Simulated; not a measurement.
# Two states of Ba₂ScOsO₆

```
Os Sc Ba O
1.0
     0.00000    4.08509    4.08509
     4.08509    0.00000    4.08509
     4.08509    4.08509    0.00000
Os Sc Ba O
1 1 2 6
Direct
  0.00000 0.00000 0.00000
  0.50000 0.50000 0.50000
  0.25000 0.25000 0.25000
  0.75000 0.75000 0.75000
  0.75948 0.24052 0.24052
  0.24052 0.75948 0.75948
  0.24052 0.75948 0.24052
  0.75948 0.24052 0.75948
  0.24052 0.24052 0.75948
  0.75948 0.75948 0.24052
```

The numbers come from plane-wave PAW DFT: LDA, with U_eff = 2.68 eV on Os d (all-electron-ortho-atomic projectors), 420 eV, 5×5×5 Γ-centred k points, fermi-dirac occupations (width 0.0687 eV). Nothing was relaxed.

State A: no moments (no spin polarisation). State B: Os1 up (collinear spin).

Q: Compare the two self-consistent states.

A: State B is lower by 48.7 meV an atom at zero smearing; in free energy at this smearing B lies -44.1 meV an atom from A.

```json
{"state": "A", "free energy (meV/atom)": "44.1", "largest moment in a small sphere (μB)": "0.00", "net moment (μB/cell)": "0.00", "gap on mesh (eV)": "metal", "pressure (GPa)": "-9.0", "largest force (eV/Å)": "0.17"}
{"state": "B", "free energy (meV/atom)": "0.0", "largest moment in a small sphere (μB)": "1.26", "net moment (μB/cell)": "2.96", "gap on mesh (eV)": "0.27", "pressure (GPa)": "-7.4", "largest force (eV/Å)": "0.32"}
```

Origin: a known structure type with other elements, at an estimated volume, so it need not be a known compound. Caveats: the gap is not wide against the smearing; odd electron count without spin polarisation, so a magnetic state may lie lower; the Fermi level lies in a narrow band between gaps, which spin or distortion may split.

Run times: of two timed runs behind this (inputs of 10 atoms), the shorter took 61 s of wall time and the longer 87 s, on 2 threads (processor not recorded). The program was a development build.
